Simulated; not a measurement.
A run. Input:

Input:
```yaml
crystal:
  lattice:
    - [3.8519196249, 0.0, 0.0]
    - [-1.9259598124, 3.3358602485, 0.0]
    - [0.0, 0.0, 6.3647383219]
  atoms:
    - { symbol: Si, position: [0.3333333333, 0.6666666667, 0.0629194934] }
    - { symbol: Si, position: [0.6666666667, 0.3333333333, 0.9370805066] }
    - { symbol: Si, position: [0.6666666667, 0.3333333333, 0.5629194934] }
    - { symbol: Si, position: [0.3333333333, 0.6666666667, 0.4370805066] }
kpoints:
  mp_grid: { grid: [8, 8, 5] }
hamiltonian:
  xc: pbe
  pseudopotentials: { kind: paw }
scf:
  occupations: { method: fixed }
elastic: { mode: relaxed_ion, stencil: two_point, amplitude: 0.005, f_tol: 0.0005 }
```

Output (shortened):

```
Pseudopotential: Si, paw, valence charge 4
Functional definition: PBE
Crystal: 4 atoms, lattice volume = 81.783 Å³
Basis set: ecut = 420 eV, 1617 PW (Γ), exchange–correlation on 54×54×90 points (8 copies of the dense FFT grid, shifted against one another)
Bands: 12, of which v1, the nominal top of the filled ones, is band 8 counted from 1 (7 counted from 0)
Symmetry: 24 space group operations
Space group: P63/mmc (ITA 194), of the structure as read, at distance tolerance 4.3e-5 Å
k-points: 30 of 320
SCF 1 converged in 8 iterations: F = -2543.191656 eV  dr2 = 1.34e-14
relax step   1: F+E_penalty+E_count = -2543.19165568 eV  Δ(F+E_penalty+E_count) = +0.000e0 eV  max|allowed force component| = 7.957e-4 eV/Å  Δτ_max = 0.0000 Å  (8 SCF iters, accepted)
Crystal: 4 atoms, lattice volume = 81.783 Å³
SCF 2 converged in 5 iterations: F = -2543.191656 eV  dr2 = 3.21e-14
relax step   2: F+E_penalty+E_count = -2543.19165573 eV  Δ(F+E_penalty+E_count) = -4.748e-8 eV  max|allowed force component| = 1.627e-4 eV/Å  Δτ_max = 0.0000 Å  (5 SCF iters, accepted)
Crystal: 4 atoms, lattice volume = 81.783 Å³
SCF 3 converged in 9 iterations: F = -2543.191656 eV  dr2 = 1.57e-14
Crystal: 4 atoms, lattice volume = 81.375 Å³
Basis set: ecut = 420 eV, 1601 PW (Γ), exchange–correlation on 54×54×90 points (8 copies of the dense FFT grid, shifted against one another)
Symmetry: 8 space group operations
k-points: 63 of 320
SCF 4 converged in 8 iterations: F = -2543.190321 eV  dr2 = 4.91e-15
relax step   1: F+E_penalty+E_count = -2543.19032088 eV  Δ(F+E_penalty+E_count) = +0.000e0 eV  max|allowed force component| = 3.847e-2 eV/Å  Δτ_max = 0.0000 Å  (8 SCF iters, accepted)
Crystal: 4 atoms, lattice volume = 81.375 Å³
SCF 5 converged in 7 iterations: F = -2543.190502 eV  dr2 = 1.02e-15
relax step   2: F+E_penalty+E_count = -2543.19050242 eV  Δ(F+E_penalty+E_count) = -1.815e-4 eV  max|allowed force component| = 9.649e-4 eV/Å  Δτ_max = 0.0019 Å  (7 SCF iters, accepted)
Crystal: 4 atoms, lattice volume = 81.375 Å³
SCF 6 converged in 5 iterations: F = -2543.190503 eV  dr2 = 7.78e-14
relax step   3: F+E_penalty+E_count = -2543.19050251 eV  Δ(F+E_penalty+E_count) = -8.593e-8 eV  max|allowed force component| = 1.727e-6 eV/Å  Δτ_max = 0.0000 Å  (5 SCF iters, accepted)
Crystal: 4 atoms, lattice volume = 81.375 Å³
SCF 7 converged in 9 iterations: F = -2543.190503 eV  dr2 = 2.39e-14
Crystal: 4 atoms, lattice volume = 82.192 Å³
Basis set: ecut = 420 eV, 1625 PW (Γ), exchange–correlation on 54×54×90 points (8 copies of the dense FFT grid, shifted against one another)
SCF 8 converged in 8 iterations: F = -2543.190329 eV  dr2 = 5.70e-15
relax step   1: F+E_penalty+E_count = -2543.19032904 eV  Δ(F+E_penalty+E_count) = +0.000e0 eV  max|allowed force component| = 3.677e-2 eV/Å  Δτ_max = 0.0000 Å  (8 SCF iters, accepted)
Crystal: 4 atoms, lattice volume = 82.192 Å³
SCF 9 converged in 7 iterations: F = -2543.190500 eV  dr2 = 1.08e-15
relax step   2: F+E_penalty+E_count = -2543.19050015 eV  Δ(F+E_penalty+E_count) = -1.711e-4 eV  max|allowed force component| = 9.028e-4 eV/Å  Δτ_max = 0.0018 Å  (7 SCF iters, accepted)
Crystal: 4 atoms, lattice volume = 82.192 Å³
SCF 10 converged in 5 iterations: F = -2543.190500 eV  dr2 = 7.22e-14
relax step   3: F+E_penalty+E_count = -2543.19050025 eV  Δ(F+E_penalty+E_count) = -1.005e-7 eV  max|allowed force component| = 3.901e-7 eV/Å  Δτ_max = 0.0000 Å  (5 SCF iters, accepted)
Crystal: 4 atoms, lattice volume = 82.192 Å³
SCF 11 converged in 9 iterations: F = -2543.190500 eV  dr2 = 1.63e-14
Crystal: 4 atoms, lattice volume = 81.375 Å³
SCF 12 converged in 7 iterations: F = -2543.190149 eV  dr2 = 2.73e-14
relax step   1: F+E_penalty+E_count = -2543.19014929 eV  Δ(F+E_penalty+E_count) = +0.000e0 eV  max|allowed force component| = 5.048e-2 eV/Å  Δτ_max = 0.0000 Å  (7 SCF iters, accepted)
Crystal: 4 atoms, lattice volume = 81.375 Å³
SCF 13 converged in 6 iterations: F = -2543.190344 eV  dr2 = 2.03e-14
relax step   2: F+E_penalty+E_count = -2543.19034425 eV  Δ(F+E_penalty+E_count) = -1.950e-4 eV  max|allowed force component| = 1.030e-3 eV/Å  Δτ_max = 0.0020 Å  (6 SCF iters, accepted)
Crystal: 4 atoms, lattice volume = 81.375 Å³
SCF 14 converged in 5 iterations: F = -2543.190344 eV  dr2 = 6.69e-14
relax step   3: F+E_penalty+E_count = -2543.19034433 eV  Δ(F+E_penalty+E_count) = -8.176e-8 eV  max|allowed force component| = 5.841e-6 eV/Å  Δτ_max = 0.0000 Å  (5 SCF iters, accepted)
Crystal: 4 atoms, lattice volume = 81.375 Å³
SCF 15 converged in 9 iterations: F = -2543.190344 eV  dr2 = 1.15e-14
Crystal: 4 atoms, lattice volume = 82.192 Å³
Basis set: ecut = 420 eV, 1629 PW (Γ), exchange–correlation on 54×54×90 points (8 copies of the dense FFT grid, shifted against one another)
SCF 16 converged in 7 iterations: F = -2543.190190 eV  dr2 = 2.38e-14
relax step   1: F+E_penalty+E_count = -2543.19019019 eV  Δ(F+E_penalty+E_count) = +0.000e0 eV  max|allowed force component| = 4.590e-2 eV/Å  Δτ_max = 0.0000 Å  (7 SCF iters, accepted)
Crystal: 4 atoms, lattice volume = 82.192 Å³
SCF 17 converged in 6 iterations: F = -2543.190359 eV  dr2 = 1.21e-14
relax step   2: F+E_penalty+E_count = -2543.19035861 eV  Δ(F+E_penalty+E_count) = -1.684e-4 eV  max|allowed force component| = 1.583e-3 eV/Å  Δτ_max = 0.0018 Å  (6 SCF iters, accepted)
Crystal: 4 atoms, lattice volume = 82.192 Å³
SCF 18 converged in 5 iterations: F = -2543.190359 eV  dr2 = 6.37e-14
relax step   3: F+E_penalty+E_count = -2543.19035881 eV  Δ(F+E_penalty+E_count) = -1.992e-7 eV  max|allowed force component| = 8.358e-6 eV/Å  Δτ_max = 0.0001 Å  (5 SCF iters, accepted)
Crystal: 4 atoms, lattice volume = 82.192 Å³
SCF 19 converged in 9 iterations: F = -2543.190359 eV  dr2 = 1.12e-14
Crystal: 4 atoms, lattice volume = 81.783 Å³
Symmetry: 4 space group operations
k-points: 93 of 320
SCF 20 converged in 8 iterations: F = -2543.191270 eV  dr2 = 5.97e-14
relax step   1: F+E_penalty+E_count = -2543.19127038 eV  Δ(F+E_penalty+E_count) = +0.000e0 eV  max|allowed force component| = 3.120e-2 eV/Å  Δτ_max = 0.0000 Å  (8 SCF iters, accepted)
Crystal: 4 atoms, lattice volume = 81.783 Å³
SCF 21 converged in 7 iterations: F = -2543.191345 eV  dr2 = 5.56e-14
relax step   2: F+E_penalty+E_count = -2543.19134527 eV  Δ(F+E_penalty+E_count) = -7.490e-5 eV  max|allowed force component| = 9.185e-4 eV/Å  Δτ_max = 0.0012 Å  (7 SCF iters, accepted)
Crystal: 4 atoms, lattice volume = 81.783 Å³
SCF 22 converged in 7 iterations: F = -2543.191345 eV  dr2 = 2.74e-14
relax step   3: F+E_penalty+E_count = -2543.19134533 eV  Δ(F+E_penalty+E_count) = -5.648e-8 eV  max|allowed force component| = 3.526e-6 eV/Å  Δτ_max = 0.0000 Å  (7 SCF iters, accepted)
Crystal: 4 atoms, lattice volume = 81.783 Å³
SCF 23 converged in 10 iterations: F = -2543.191345 eV  dr2 = 4.13e-17
Crystal: 4 atoms, lattice volume = 81.783 Å³
SCF 24 converged in 9 iterations: F = -2543.191270 eV  dr2 = 2.30e-15
relax step   1: F+E_penalty+E_count = -2543.19127038 eV  Δ(F+E_penalty+E_count) = +0.000e0 eV  max|allowed force component| = 3.120e-2 eV/Å  Δτ_max = 0.0000 Å  (9 SCF iters, accepted)
Crystal: 4 atoms, lattice volume = 81.783 Å³
SCF 25 converged in 7 iterations: F = -2543.191345 eV  dr2 = 6.13e-14
relax step   2: F+E_penalty+E_count = -2543.19134533 eV  Δ(F+E_penalty+E_count) = -7.495e-5 eV  max|allowed force component| = 1.476e-4 eV/Å  Δτ_max = 0.0012 Å  (7 SCF iters, accepted)
Crystal: 4 atoms, lattice volume = 81.783 Å³
SCF 26 converged in 10 iterations: F = -2543.191345 eV  dr2 = 3.02e-17
SCF converged after 9 iterations
Stability not checked: this state was not tested for a lower state beside it, because too few of the mixer's solves of this state at the end of the SCF gave a …
Free energy (F): -2543.191656 eV
Harris-Foulkes:  -2543.191656 eV  (|F-HF|=9.09e-13)
Internal energy: -2543.191656 eV  (E = F + TS)
E sigma→0 (E₀):  -2543.191656 eV
Fermi energy:    6.254842 eV
--- Per-component energies (eV) ---
  E_band       = 16.137982
  E_kinetic    = 160.352496
  E_local      = -113.338092  (includes V_loc(G=0)·N_el)
  E_nonlocal   = 103.447759
  E_hartree    = 30.930345
  E_xc         = -220.252551
  E_vxc        = -186.326392  (∫ρ·V_xc dr)
  E_paw        = -2051.070423  (= ΣΔE_a)
  E_vpaw       = -9.858503  (= ΣTr[D̂ρ^β])
  E_aug_tail   = 0.000025  (compensation charges beyond the density's cutoff)
  E_ewald      = -453.261214
  E_smearing   =  0.000000  (= −TS)
  E_closure    =  0.000000  (closes the sum)
  Σ components = -2543.191656   (vs F -2543.191656, Δ=0.00e0)
--- Forces (eV/Å), atoms counted from 1 ---
  atom   1  Si     0.00000000     0.00000000    -0.00016272
  atom   2  Si     0.00000000     0.00000000     0.00016272
  atom   3  Si     0.00000000     0.00000000    -0.00016272
  atom   4  Si     0.00000000     0.00000000     0.00016272
  max |Σ_I F_I| component: 6.94e-17 eV/Å
--- Stress (GPa, compression-positive) ---
       -0.003152       0.000000       0.000000
        0.000000      -0.003152       0.000000
        0.000000       0.000000       0.000205
  P = ⅓ Tr σ = -0.0020 GPa (-0.020 kbar)
--- Band table (eV; the first three rows and the last of 30) ---
  k-point 0: bands = ["-5.8208", "-3.5767", "-0.8703", "4.7614", "4.7614", "5.9232", "6.2548", "6.2548", "7.2411", "8.2681", "8.2681", "8.5724"]
  k-point 1: bands = ["-5.6934", "-4.0031", "-0.2038", "4.7824", "4.8601", "4.8601", "6.0278", "6.0278", "7.3707", "8.4764", "8.4764", "8.8686"]
  k-point 2: bands = ["-5.3176", "-4.7212", "1.2241", "2.9613", "5.1445", "5.1445", "5.5713", "5.5713", "7.7479", "8.3201", "8.9500", "8.9500"]
  k-point 29: bands = ["-2.7439", "-2.4215", "-1.1277", "-0.7899", "1.8148", "2.3333", "3.8984", "4.2630", "7.8235", "8.2604", "9.2716", "10.4583"]
--- Elastic constants: 3 strain directions × 2 members + reference (group order 24) ---
  dense FFT box of the reference and of every strained cell: 27×27×45
  strains applied: 11, 33, 23; error gains …
  reference relaxed by the batch: 2 steps …
  largest displacement 2.5e-5 Å; the constants are those of the deck's cell at these positions:
  atoms:
    - { symbol: Si, position: [0.3333333333333333, 0.6666666666666666, 0.0629156014313761] }
    - { symbol: Si, position: [0.6666666666666665, 0.3333333333333333, 0.9370843985686239] }
    - { symbol: Si, position: [0.6666666666666665, 0.3333333333333333, 0.5629156014313762] }
    - { symbol: Si, position: [0.3333333333333333, 0.6666666666666666, 0.43708439856862386] }
  C = ∂σ_k/∂η_j (tension-positive GPa; Voigt order 11 22 33 23 13 12):
       181.064     48.973     33.535      0.000      0.000      0.000
        48.973    181.064     33.535      0.000      0.000      0.000
        33.531     33.531    204.834      0.000      0.000      0.000
         0.000      0.000      0.000     48.626      0.000      0.000
         0.000      0.000      0.000      0.000     48.626      0.000
         0.000      0.000      0.000      0.000      0.000     66.045
  reference stress σ⁰ (GPa):      0.003      0.003      0.000      0.000      0.000      0.000
  moduli (Voigt/Reuss/Hill, GPa): K = 88.78/88.75/88.77   G = 62.72/60.04/61.38   E = 149.64   ν = 0.219
  mechanically stable: yes (min eigenvalue of sym C = 48.63 GPa)
  strain η (Voigt 11):  stress-route row diagonal C_11 = 181.06 GPa, energy-path curvature d²(F+E_count+ΔE)/dδ²/Ω₀ = 181.07 GPa
         δ    σ_11 (GPa)             F (eV)   n_scf  n_hpsi   n_pw
    -5.000e-3      -0.9130       -2543.1905025       9   13997   1613   relax 3 steps, max|allowed force component| 1.73e-6 eV/Å
     5.000e-3       0.8976       -2543.1905002       9   13972   1629   relax 3 steps, max|allowed force component| 3.90e-7 eV/Å
  strain η (Voigt 33):  stress-route row diagonal C_33 = 204.83 GPa, energy-path curvature d²(F+E_count+ΔE)/dδ²/Ω₀ = 204.83 GPa
         δ    σ_33 (GPa)             F (eV)   n_scf  n_hpsi   n_pw
    -5.000e-3      -1.0361       -2543.1903443       9    6657   1617   relax 3 steps, max|allowed force component| 5.84e-6 eV/Å
     5.000e-3       1.0123       -2543.1903588       9    6660   1629   relax 3 steps, max|allowed force component| 8.36e-6 eV/Å
  strain η (Voigt 23):  stress-route row diagonal C_44 = 48.63 GPa, energy-path curvature d²(F+E_count+ΔE)/dδ²/Ω₀ = 48.63 GPa
         δ    σ_23 (GPa)             F (eV)   n_scf  n_hpsi   n_pw
    -5.000e-3      -0.2431       -2543.1913453      10   23626   1621   relax 3 steps, max|allowed force component| 3.53e-6 eV/Å
     5.000e-3       0.2431       -2543.1913453      10   23623   1621   relax 2 steps, max|allowed force component| 1.48e-4 eV/Å
```

Cost: around 80 core-seconds (rough) on shared cores.

Space group P6_3/mmc. The first step of the workflow began from a Materials Project structure, measured or hypothetical; the Crystallography Open Database copy checked does not list it. It is not the phase usual at ambient conditions (space group No. 227). The PBE relaxation kept the symmetry of its start; its stability against distortions is not shown here.

Potentials: the later of the program's two PAW sets.

The program is a plane-wave DFT code.
